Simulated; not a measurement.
PaIn₃ (AuCu3-type structure)

Computed with an electronic-structure code (plane waves, PAW, 420 eV cutoff): PBEsol, scalar-relativistic, collinear spin, Γ-centred 8×8×8 mesh, 0.05 eV Gaussian smearing. The datasets are the program's generated set soft_2.

```
CELL_PARAMETERS angstrom
4.57350 0.00000 0.00000
0.00000 4.57350 0.00000
0.00000 0.00000 4.57350
ATOMIC_POSITIONS crystal
Pa 0.00000 0.00000 0.00000
In 0.00000 0.50000 0.50000
In 0.50000 0.50000 0.00000
In 0.50000 0.00000 0.50000
```

The start was a prototype's sites filled with these elements, not a measured cell.

Magnetic state: ferromagnetic, site spin moments Pa 0.33 μB.

Task: Which orbitals carry the states at the Fermi level, and how many states are there?

Result: Within 0.1 eV of it: Pa 5f 70 %, In 5p 16 %, Pa 6d 10 % (shares among the projected shells; no valence p shell of Pa is among them). The density of states at the Fermi level is about 5.9 states/eV per cell, averaged over 0.3 eV.

Density of states (tetrahedra, averaged over 0.3 eV; states/eV per cell of 4 atoms; energy in eV from the Fermi level; projections on Löwdin-orthogonalised atomic orbitals, summed over sites):

| E | total | Pa 5f up | Pa 5f down | In 5p | Pa 6d up | In 5s |
| --- | --- | --- | --- | --- | --- | --- |
| -5.80 | 0.8 | 0.0 | 0.0 | 0.3 | 0.1 | 0.3 |
| -5.50 | 1.2 | 0.0 | 0.0 | 0.4 | 0.1 | 0.5 |
| -5.20 | 2.2 | 0.0 | 0.0 | 0.5 | 0.2 | 1.0 |
| -4.90 | 1.9 | 0.0 | 0.0 | 0.4 | 0.2 | 0.9 |
| -4.60 | 1.7 | 0.0 | 0.0 | 0.4 | 0.2 | 0.8 |
| -4.30 | 1.4 | 0.0 | 0.0 | 0.3 | 0.2 | 0.6 |
| -4.00 | 1.0 | 0.0 | 0.0 | 0.3 | 0.1 | 0.4 |
| -3.70 | 1.0 | 0.0 | 0.0 | 0.2 | 0.1 | 0.4 |
| -3.40 | 1.0 | 0.0 | 0.0 | 0.3 | 0.1 | 0.3 |
| -3.10 | 1.1 | 0.0 | 0.0 | 0.4 | 0.1 | 0.2 |
| -2.80 | 1.6 | 0.0 | 0.0 | 0.8 | 0.2 | 0.2 |
| -2.50 | 1.1 | 0.0 | 0.0 | 0.5 | 0.1 | 0.1 |
| -2.20 | 1.5 | 0.0 | 0.0 | 0.8 | 0.2 | 0.1 |
| -1.90 | 2.7 | 0.1 | 0.1 | 1.4 | 0.5 | 0.1 |
| -1.60 | 4.5 | 0.1 | 0.1 | 2.2 | 0.9 | 0.1 |
| -1.30 | 3.2 | 0.1 | 0.1 | 1.6 | 0.6 | 0.1 |
| -1.00 | 2.4 | 0.2 | 0.1 | 0.9 | 0.5 | 0.1 |
| -0.70 | 3.1 | 0.5 | 0.4 | 1.0 | 0.4 | 0.2 |
| -0.40 | 2.4 | 0.7 | 0.4 | 0.6 | 0.3 | 0.1 |
| -0.10 | 5.2 | 2.1 | 1.2 | 1.0 | 0.3 | 0.2 |
| 0.20 | 7.3 | 3.4 | 2.5 | 0.8 | 0.2 | 0.1 |
| 0.50 | 11.8 | 6.5 | 4.4 | 0.4 | 0.1 | 0.0 |
| 0.80 | 15.0 | 5.7 | 8.5 | 0.2 | 0.4 | 0.0 |
| 1.10 | 4.6 | 1.2 | 2.2 | 0.4 | 0.3 | 0.0 |
| 1.40 | 2.7 | 0.5 | 0.7 | 0.6 | 0.3 | 0.2 |
| 1.70 | 3.2 | 0.4 | 0.6 | 0.7 | 0.5 | 0.3 |
| 2.00 | 2.5 | 0.4 | 0.3 | 0.5 | 0.4 | 0.4 |
| 2.30 | 3.3 | 0.2 | 0.4 | 0.7 | 0.7 | 0.4 |

 Spin–orbit coupling, which matters for such heavy elements, is left out. The run wasn't fully tested for a lower electronic state. Site moments are of spin, integrated over atomic spheres. Only parallel moments were tried, so the real magnetic order may be another.

The run behind this (4 atoms in its input, 2 SCF iterations) took 6.8 s of wall time on 4 threads (processor not recorded). The program was a development build.
